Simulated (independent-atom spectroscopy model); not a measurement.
## Microprobe k-ratios of La₂C₃

Material: La₂C₃, density 6.064 g/cm³ (from a DFT-relaxed cell). k-ratios are calculated against notional pure-element standards by Monte Carlo with 8000 tracks; absorption is included, secondary fluorescence is not, and H to Be give no line. Absorption of lines under 1 keV comes from tables that are poor there, so their k-ratios are uncertain by tens of per cent; lines near an edge of the matrix are ill-defined too.

Beam 10 keV at normal incidence, take-off angle 40°.

| line | mass share (%) | k-ratio | k / mass fraction | escaping fraction | mean depth (nm) |
| --- | --- | --- | --- | --- | --- |
| La Lα | 88.5 | 0.812 | 0.92 | 0.97 | 110 |
| C Kα | 11.5 | 0.107 | 0.93 | 0.41 | 170 |

Run: 0.62 s of CPU time on 1 thread of Intel(R) Xeon(R) Processor @ 2.60GHz (shared host), peak memory 0.87 GiB. The time includes the standards where they had not yet been cached.
